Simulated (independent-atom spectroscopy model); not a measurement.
## Photoelectron survey of CsFeCl₄

Material: CsFeCl₄, density 2.758 g/cm³ (from a DFT-relaxed cell). Simulated survey. Each area is atoms × Dirac-Hartree-Slater cross section × dipole angular factor (unpolarised light) × TPP-2M mean free path, with flat transmission and tabulated elemental binding energies, so there are no chemical shifts. The TPP-2M gap parameter is set to 0, which shortens the paths if the solid is an insulator. Listed are full shells bound by more than 14 eV, with kinetic energy above 150 eV and area above 1 % of the strongest (a doublet is listed only if both partners pass the cuts on binding and kinetic energy, and then whole if its stronger partner passes 1 %); Auger lines and the 2s levels of N, O and F are left out, and shallow levels are bands in real solids.

Conditions: photon energy 1486.7 eV, 60° between source and analyser.

```csv
binding energy (eV),assignment,relative intensity
18.0,Cl 3s,5.5
22.7,Cs 5s,1.4
52.7,Fe 3p,11.7
77.5,Cs 4d5/2,21.5
79.8,Cs 4d3/2,14.9
91.3,Fe 3s,5.3
161.3,Cs 4p3/2,17.3
172.4,Cs 4p1/2,8.5
200.0,Cl 2p3/2,38.5
202.0,Cl 2p1/2,19.7
232.3,Cs 4s,7.1
270.0,Cl 2s,43.8
706.8,Fe 2p3/2,46.4
719.9,Fe 2p1/2,23.7
726.6,Cs 3d5/2,100.0
740.5,Cs 3d3/2,68.1
844.6,Fe 2s,18.1
1003.0,Cs 3p3/2,36.1
1071.0,Cs 3p1/2,15.1
1211.0,Cs 3s,8.3
```
